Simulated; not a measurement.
Unnamed-code input:

Unnamed-code input:
```yaml
crystal:
  lattice:
    - [3.8355658784, 0.0, 0.0]
    - [-1.9177829392, 3.3216974886, 0.0]
    - [0.0, 0.0, 6.3422242565]
  atoms:
    - { symbol: Mg, position: [0.0, 0.0, 0.0] }
    - { symbol: Br, position: [0.3333333333, 0.6666666667, 0.2361091305] }
    - { symbol: Br, position: [0.6666666667, 0.3333333333, 0.7638908695] }
kpoints:
  mp_grid: { grid: [8, 8, 5] }
  band_path:
    path:
      - [[0.0, 0.0, 0.0], [0.5, 0.0, 0.0], [0.3333333333, 0.3333333333, 0.0], [0.0, 0.0, 0.0], [0.0, 0.0, 0.5], [0.5, 0.0, 0.5], [0.3333333333, 0.3333333333, 0.5], [0.0, 0.0, 0.5]]  # Γ-M-K-Γ-A-L-H-A
      - [[0.5, 0.0, 0.5], [0.5, 0.0, 0.0]]  # L-M
      - [[0.3333333333, 0.3333333333, 0.5], [0.3333333333, 0.3333333333, 0.0]]  # H-K
      - [VBM, CBM]
    npoints: 12
hamiltonian:
  xc: r2scan
  dispersion: d4
  pseudopotentials: { kind: paw }
scf:
  n_extra_bands: 8
  convergence: { dr2_threshold: 0.0000000001 }
  occupations: { method: fixed }
checkpoint: { write: static.run }
output:
  forces: true
  stress: true
  eigenvalues: true
  cutoff_correction: 700 eV
  dos:
    e_range: [-15.0, 12.0]
    de: 0.05
    nscf_kmesh: { grid: [13, 13, 7] }
    projected: { site_lists: { cell: [Br, Mg] } }
```

Output (shortened):

```
Pseudopotentials: kind: paw
Pseudopotential: Mg, paw, valence charge 10
Pseudopotential: Br, paw, valence charge 7
Functional definition: r2SCAN
Crystal: 3 atoms, lattice volume = 80.804 Å³
Basis set: ecut = 500 eV, 2033 PW (Γ), exchange–correlation on 120×120×192 points (64 copies of the dense FFT grid, shifted against one another)
Bands: 20, of which v1, the nominal top of the filled ones, is band 12 counted from 1 (11 counted from 0)
Symmetry: 12 space group operations
Space group: P-3m1 (ITA 164), of the structure as read, at distance tolerance 4.3e-5 Å
k-points: 40 of 320
PAW frozen core: Mg, regenerated for the run's functional
PAW frozen core: Br, regenerated for the run's functional
Initial wavefunctions: pseudopotential atomic-orbital guess
Eigensolver: davidson
Functional: x = r2scan, c = r2scan; τ floored in thin density (d = 2e-4 eV/Å³)
SCF iter   1: F=—  HF=-7517.482802 eV  |F-HF|=—  |Δ(HF+E_count)|=         —  Δρ=4.52e-3  dr2=1.84e-2  dr2_τ=7.38e-3  ethr=1.77e-3  ⟨swp⟩=5.5  Hψ=3718  notcnv=0  defer=233
all-band conjugate gradients solve this SCF's bands
preconditioner: auto → Resta (q_TF=auto, 2.229 Å⁻¹)
SCF iter   2: F=—  HF=-7517.518273 eV  |F-HF|=—  |Δ(HF+E_count)|=   3.55e-2  Δρ=2.07e-3  dr2=4.63e-3  dr2_τ=8.27e-5  ethr=7.66e-5  ⟨swp⟩=2.0  Hψ=1636  notcnv=0  defer=237
SCF iter   3: F=—  HF=-7517.518123 eV  |F-HF|=—  |Δ(HF+E_count)|=   1.51e-4  Δρ=4.75e-4  dr2=1.38e-4  dr2_τ=1.21e-5  ethr=1.93e-5  ⟨swp⟩=2.4  Hψ=1095  notcnv=0  defer=240
SCF iter   4: F=—  HF=-7517.518143 eV  |F-HF|=—  |Δ(HF+E_count)|=   2.09e-5  Δρ=1.09e-4  dr2=1.31e-5  dr2_τ=8.28e-7  ethr=5.77e-7  ⟨swp⟩=2.8  Hψ=1216  notcnv=0  defer=240
SCF iter   5: F=—  HF=-7517.518147 eV  |F-HF|=—  |Δ(HF+E_count)|=   3.24e-6  Δρ=2.52e-5  dr2=4.33e-7  dr2_τ=1.94e-8  ethr=5.47e-8  ⟨swp⟩=2.3  Hψ=954  notcnv=0  defer=182
SCF iter   6: F=—  HF=-7517.518147 eV  |F-HF|=—  |Δ(HF+E_count)|=   3.08e-8  Δρ=3.52e-6  dr2=6.75e-9  dr2_τ=4.59e-10  ethr=1.80e-9  ⟨swp⟩=2.5  Hψ=1115  notcnv=0  defer=87
SCF iter   7: F=—  HF=-7517.518147 eV  |F-HF|=—  |Δ(HF+E_count)|=   6.03e-9  Δρ=6.48e-7  dr2=4.46e-10  dr2_τ=7.55e-12  ethr=2.81e-11  ⟨swp⟩=2.0  Hψ=1089  notcnv=0  defer=87
SCF iter   8: F=-7517.518147 eV  HF=-7517.518147 eV  |F-HF|=3.64e-12  |Δ(HF+E_count)|=  2.02e-10  Δρ=5.74e-8  dr2=5.06e-12  dr2_τ=1.17e-13  ethr=1.00e-12  ⟨swp⟩=11.7  Hψ=4776  notcnv=0
SCF 1 converged in 8 iterations: F = -7517.518147 eV  dr2 = 5.06e-12
NSCF: frozen V_eff on 34 k-points
NSCF: frozen V_eff on 34 k-points
NSCF: frozen V_eff on 32 k-points
NSCF: frozen V_eff on 4 k-points
NSCF: frozen V_eff on 4 k-points
NSCF: frozen V_eff on 4 k-points
NSCF: frozen V_eff on 4 k-points
NSCF: frozen V_eff on 4 k-points
NSCF: frozen V_eff on 124 k-points
NSCF: frozen V_eff on 126 k-points
SCF converged after 8 iterations
Free energy (F): -7517.518147 eV
Harris-Foulkes:  -7517.518147 eV  (|F-HF|=3.64e-12)
Internal energy: -7517.518147 eV  (E = F + TS)
E sigma→0 (E₀):  -7517.518147 eV
Estimated correction to a cutoff of 700 eV: -0.005310 eV
Fermi energy:    2.186655 eV
--- Per-component energies (eV) ---
  E_band       = -428.778202
  E_kinetic    = 345.362017
  E_local      = -2419.639897  (includes V_loc(G=0)·N_el)
  E_nonlocal   = 235.834210
  E_hartree    = 865.846627
  E_xc         = -530.138770
  E_vxc        = -270.228292  (∫ρ·V_xc dr)
  E_paw        = -4837.267146  (= ΣΔE_a)
  E_vpaw       = -65.869428  (= ΣTr[D̂ρ^β])
  E_aug_tail   = -0.000003  (compensation charges beyond the density's cutoff)
  E_vtau       = 14.069862  (kinetic-family band-sum trace: ∫τ·v_τ [+ j·A + Jᵃ·Aᵃ] dr)
  E_ewald      = -1176.921408
  E_disp       = -0.251182  (pairwise vdW)
  E_core_change = -0.342596  (= ΣΔE_core)
  E_smearing   =  0.000000  (= −TS)
  E_closure    = 0.000000  (closes the sum)
  Σ components = -7517.518147   (vs F -7517.518147, Δ=0.00e0)
  [band-id]    e_kinetic+e_local+e_nonlocal+2·e_hartree+e_vxc+e_vpaw+e_augmentation_tail+e_vtau = -428.778275   (vs E_band -428.778202, Δ=-7.32e-5)
--- Forces (eV/Å), atoms counted from 1 ---
  atom   1  Mg     0.00000000     0.00000000     0.00000000
  atom   2  Br     0.00000000     0.00000000    -0.00010039
  atom   3  Br     0.00000000     0.00000000     0.00010039
  max |Σ_I F_I| component: 0.0 eV/Å
--- Stress (GPa, compression-positive) ---
       -0.001378       0.000000       0.000000
        0.000000      -0.001378       0.000000
        0.000000       0.000000      -0.001032
  P = ⅓ Tr σ = -0.0013 GPa (-0.013 kbar)
  The stress holds the Pulay correction. Without it, at fixed plane waves, as pw.x and ABINIT print it: P = -0.0261 GPa
  The stress includes an estimate of the error left by incomplete SCF convergence (largest component 0.0000 GPa).
--- Band table (eV; the first three rows and the last of 40) ---
  k-point 0: bands = ["-74.9529", "-40.0531", "-40.0509", "-40.0509", "-12.1138", "-11.4264", "-1.1739", "1.6193", "1.6193", "2.0401", "2.0401", "2.1867", "7.4093", "8.8845", "11.8119", "11.8119", "12.5820", "13.1210", "13.1210", "14.4125"]
  k-point 1: bands = ["-74.9529", "-40.0531", "-40.0509", "-40.0509", "-12.0791", "-11.4711", "-0.9803", "1.6406", "1.6406", "1.8090", "2.0173", "2.0173", "7.7852", "8.9138", "11.7468", "11.7468", "12.5484", "12.9860", "12.9860", "13.9255"]
  k-point 2: bands = ["-74.9529", "-40.0531", "-40.0509", "-40.0509", "-12.0094", "-11.5570", "-0.5403", "1.1153", "1.6821", "1.6821", "1.9734", "1.9734", "8.4350", "8.9204", "11.6599", "11.6599", "12.5202", "12.7875", "12.7875", "13.2011"]
  k-point 39: bands = ["-74.9528", "-40.0534", "-40.0526", "-40.0525", "-11.3355", "-11.2824", "-0.9747", "-0.5977", "-0.2271", "0.3473", "1.5146", "1.6484", "9.3643", "10.4399", "10.6616", "11.9568", "12.5539", "13.0935", "14.0290", "14.2349"]
  band table: 20 of 20 bands, residual norms ≤ 1.0e-3 eV
```

Cost: very roughly 50 core-seconds on shared cores.

The first step of the workflow began from a Materials Project structure, measured or hypothetical; the Crystallography Open Database files this formula in space group No. 164, but the cells were not matched. Whether it is the stable phase at ambient conditions was not checked. Symmetry was held in the r²SCAN+D4 relaxation; whether a distortion lowers the energy is not shown. Scalar-relativistic: spin–orbit coupling is off unless named, which matters more the heavier the elements.

Potentials: the later of the program's two PAW sets.

The unnamed code is a plane-wave DFT program.
